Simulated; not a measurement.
Here is the system:

GaS (beta-GaS type, space group P6_3/mmc)

```cif
data_Ga4S4
_chemical_formula_sum 'Ga4 S4'
_space_group_name_H-M_alt 'P 1'
_space_group_IT_number 1
_cell_length_a 3.57951
_cell_length_b 3.57951
_cell_length_c 15.56444
_cell_angle_alpha 90.000
_cell_angle_beta 90.000
_cell_angle_gamma 120.000
loop_
_space_group_symop_operation_xyz
  'x, y, z'
loop_
_atom_site_label
_atom_site_type_symbol
_atom_site_fract_x
_atom_site_fract_y
_atom_site_fract_z
_atom_site_occupancy
Ga1 Ga 0.33333 0.66667 0.17170 1
Ga2 Ga 0.66667 0.33333 0.67170 1
Ga3 Ga 0.66667 0.33333 0.82830 1
Ga4 Ga 0.33333 0.66667 0.32830 1
S1 S 0.33333 0.66667 0.60287 1
S2 S 0.66667 0.33333 0.10287 1
S3 S 0.66667 0.33333 0.39713 1
S4 S 0.33333 0.66667 0.89713 1
```

This relaxed cell (volume V₀) is scaled evenly in all directions, its shape held. The atoms relax within the cell's symmetry.

All values below come from r2SCAN+rVV10 (plane waves to 500 eV, PAW, scalar-relativistic). k mesh 11×11×3 (Γ-centred), Fermi-Dirac smearing 0.05 eV. The energy includes the smearing's −TS. Compression counts positive. With the shape held, the modulus is that of even scaling; a crystal free to change shape is softer. GaS was relaxed with its symmetry unable to fall. ΔE is measured from the relaxed starting cell.

The scan covers V/V₀ from 0.940 to 1.060 in 11 points.

**Question.** What is ΔE at V/V₀ = 1.060?

**Answer.** 9.4 meV/atom.

**Question.** What pressure does the cell carry at V/V₀ = 0.940?

**Answer.** 3.13 GPa.

**Question.** What is ΔE at V/V₀ = 0.940?

**Answer.** 11.9 meV/atom.

(Under strain, the slope of the energy per volume gives the stress and its curvature an elastic modulus.)
